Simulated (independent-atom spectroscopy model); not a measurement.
# Cs₂AgBiBr₆: photoelectron survey

Material: Cs₂AgBiBr₆, density 4.979 g/cm³ (from a cell in the Crystallography Open Database). Peak areas are calculated for a homogeneous solid (computed cross sections, dipole angular factors, TPP-2M paths, tabulated binding energies of the elements, no chemical shifts). The TPP-2M gap parameter is set to 0, which shortens the paths if the solid is an insulator. Listed are full shells bound by more than 14 eV, with kinetic energy above 150 eV and area above 1 % of the strongest (a doublet is listed only if both partners pass the cuts on binding and kinetic energy, and then whole if its stronger partner passes 1 %); Auger lines and the 2s levels of N, O and F are left out, and shallow levels are bands in real solids.

Conditions: photon energy 1486.7 eV, 90° between source and analyser.

| binding energy (eV) | assignment | relative intensity |
| --- | --- | --- |
| 22.7 | Cs 5s | 1.5 |
| 23.8 | Bi 5d5/2 | 6.4 |
| 26.9 | Bi 5d3/2 | 4.4 |
| 27.0 | Br 4s | 4.6 |
| 58.3 | Ag 4p3/2 | 5.2 |
| 63.7 | Ag 4p1/2 | 2.7 |
| 69.0 | Br 3d5/2 | 34.0 |
| 70.0 | Br 3d3/2 | 23.4 |
| 77.5 | Cs 4d5/2 | 21.9 |
| 79.8 | Cs 4d3/2 | 15.2 |
| 92.6 | Bi 5p3/2 | 5.1 |
| 97.0 | Ag 4s | 2.5 |
| 119.0 | Bi 5p1/2 | 2.0 |
| 157.0 | Bi 4f7/2 | 43.7 |
| 159.3 | Bi 5s | 2.1 |
| 161.3 | Cs 4p3/2 | 18.4 |
| 162.3 | Bi 4f5/2 | 34.2 |
| 172.4 | Cs 4p1/2 | 9.0 |
| 182.0 | Br 3p3/2 | 69.5 |
| 189.0 | Br 3p1/2 | 35.8 |
| 232.3 | Cs 4s | 7.8 |
| 257.0 | Br 3s | 33.2 |
| 368.3 | Ag 3d5/2 | 30.4 |
| 374.0 | Ag 3d3/2 | 21.0 |
| 440.1 | Bi 4d5/2 | 36.6 |
| 464.0 | Bi 4d3/2 | 23.7 |
| 573.0 | Ag 3p3/2 | 21.7 |
| 603.8 | Ag 3p1/2 | 10.5 |
| 678.8 | Bi 4p3/2 | 15.0 |
| 719.0 | Ag 3s | 7.5 |
| 726.6 | Cs 3d5/2 | 100.0 |
| 740.5 | Cs 3d3/2 | 68.0 |
| 805.2 | Bi 4p1/2 | 4.2 |
| 939.0 | Bi 4s | 3.8 |
| 1003.0 | Cs 3p3/2 | 37.7 |
| 1071.0 | Cs 3p1/2 | 15.7 |
| 1211.0 | Cs 3s | 9.3 |

Q: How do the shares of the listed intensity compare with the atomic fractions?

A: Cs: 38.7 % of the intensity, 20.0 % of the atoms; Br: 25.5 % of the intensity, 60.0 % of the atoms; Bi: 23.0 % of the intensity, 10.0 % of the atoms; Ag: 12.9 % of the intensity, 10.0 % of the atoms. Subshell cross sections and mean free paths differ from peak to peak.
